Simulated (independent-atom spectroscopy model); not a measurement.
**Electron backscattering and penetration of CeFe₄Sb₁₂**

Material: CeFe₄Sb₁₂, density 7.894 g/cm³ (from a DFT-relaxed cell). Monte Carlo simulation with 6000 electron tracks, free-atom Dirac elastic cross sections and the Joy-Luo stopping power; no straggling, secondaries or channelling.

Beam tilt 0° from the normal.

| beam (keV) | backscatter coefficient | mean exit energy / beam energy | depth holding 99 % of tracks (nm) | median deposition depth (nm) | radius holding 90 % of exits (nm) |
| --- | --- | --- | --- | --- | --- |
| 2 | 0.37 | 0.72 | 40 | 12 | 17 |
| 10 | 0.38 | 0.73 | 400 | 120 | 210 |
| 20 | 0.40 | 0.74 | 1200 | 350 | 640 |

Run: 1.2 s of CPU time on 1 thread of Intel(R) Xeon(R) Processor @ 2.60GHz (shared host), peak memory 0.87 GiB.
